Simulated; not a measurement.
# WSeS (P6_3mc) at 4 levels of theory

One geometry, relaxed with PBE; plane waves with PAW potentials, scalar-relativistic unless the row names spin-orbit coupling. No spin polarisation but for the spin–orbit row. Gaps are the least over mesh and band path; pressure is positive in compression, and isn't given for hybrids.

```
W Se S
1.0
     3.25350    0.00000    0.00000
    -1.62675    2.81762    0.00000
     0.00000    0.00000   14.57884
W Se S
2 2 2
Cartesian
  1.6268 0.9392 10.9332
  0.0000 1.8784 3.6438
  0.0000 1.8784 12.6470
  1.6268 0.9392 5.3575
  0.0000 1.8784 9.3972
  1.6268 0.9392 2.1078
```

```json
{"level": "PBE", "cutoff (eV)": "420", "k mesh": "12×12×2", "gap (eV)": "1.45", "pressure (GPa)": "0.0"}
```

Task: What comes out on the same cell with r2SCAN, HSE06, PBE with spin-orbit coupling?

Result:
```tsv
level	cutoff (eV)	k mesh	gap (eV)	pressure (GPa)
r2SCAN	500	12×12×2	1.58	-1.9
HSE06	420	6×6×2	2.00	-
PBE with spin-orbit coupling	420	12×12×2	1.35	0.0
```

Spin-orbit coupling matters for the bands of heavy elements and enters only rows that name it. The cell holds layers, chains or molecules and no dispersion correction was added, so their binding is poorly described.

The cell was found from a proposed guess, not taken from experiment.

Wall times with 6 atoms in the input, where recorded: PBE cell relaxation (2 runs), 14 to 92 s each; PBE single point, 2.8 min; r2SCAN single point, 4.5 min; PBE single point with spin-orbit coupling, 7 min; HSE06 single point, 23 min. They ran on one thread of Arm Neoverse V2. This isn't a like-for-like benchmark. The hosts were shared, and the program was a development build.
